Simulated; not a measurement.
BaSe:
```
CELL_PARAMETERS angstrom
      0.00000     3.32353     3.32353
      3.32353     0.00000     3.32353
      3.32353     3.32353     0.00000
ATOMIC_POSITIONS crystal
  Ba 0.00000 0.00000 0.00000
  Se 0.50000 0.50000 0.50000
```

This is the r²SCAN-relaxed structure.

Task: All from plane-wave PAW r²SCAN, unless another level is named. Predict the formation energy from the elements (no fitted shifts).

Result: -2.39 eV/atom.

Task: And the hole effective mass, band 2 of 3 at the edge?

Result: 2.1 along [100], 0.57 along [110], 0.75 along [111] (mₑ).

Task: Next, the smallest direct gap on the standard path?

Result: 2.59 eV.

Space group Fm-3m (rock salt). The r²SCAN relaxation kept the symmetry of its start; phonons on a q-mesh show no instability. The references are the lowest solids computed at this level, not always the standard phases. Scalar-relativistic: spin–orbit coupling is off unless named, which matters more the heavier the elements.

Potentials: the later of the program's two PAW sets.
